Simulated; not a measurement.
GaN:
```xyz
4
Lattice="3.1833 0.0000 0.0000 -1.5916 2.7568 0.0000 0.0000 0.0000 5.1838" Properties=species:S:1:pos:R:3 pbc="T T T"
Ga     1.5916     0.9189     2.5873
Ga     0.0000     1.8379     5.1792
N      1.5916     0.9189     4.5405
N      0.0000     1.8379     1.9486
```

Relaxed with r²SCAN.

**Question.** Give charges and volumes of the independent atoms from Bader basins, r²SCAN (plane waves, PAW).

**Answer.** 

| atom | Bader charge (e) | Bader volume (Å³) |
|---|---|---|
| Ga1 | +1.66 | 9.2 |
| N3 | -1.66 | 13.5 |

Space group P6_3mc (wurtzite). Symmetry was held in the r²SCAN relaxation; phonons on a q-mesh show no instability.

Potentials: the earlier of the program's two PAW sets. The files were generated under PBE; for other functionals the program regenerates the frozen cores, and for LDA and PBEsol the local potential too.
